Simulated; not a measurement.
With DFT-r²SCAN with PAW potentials, SiS₂ in the orthorhombic phase (Ibam; Si on 4a, S on 8j) relaxes to a = 5.801 Å, b = 9.905 Å, c = 5.546 Å. Si has 4 nearest neighbours from 2.13 Å (tetrahedral); S has 2 nearest neighbours from 2.13 Å (bent). Against the elements it lies at -758 meV/atom, with no fitted shifts.

It is gapped at this level: 3.30 eV (indirect).

Symmetry was held in the r²SCAN relaxation. A crystal of weakly bound chains computed without a dispersion correction: the cell and the soft elastic constants depend strongly on that. The references are the lowest solids computed at this level, not always the standard phases.

Potentials: the earlier of the program's two PAW sets. The files were generated under PBE; for other functionals the program regenerates the frozen cores, and for LDA and PBEsol the local potential too.
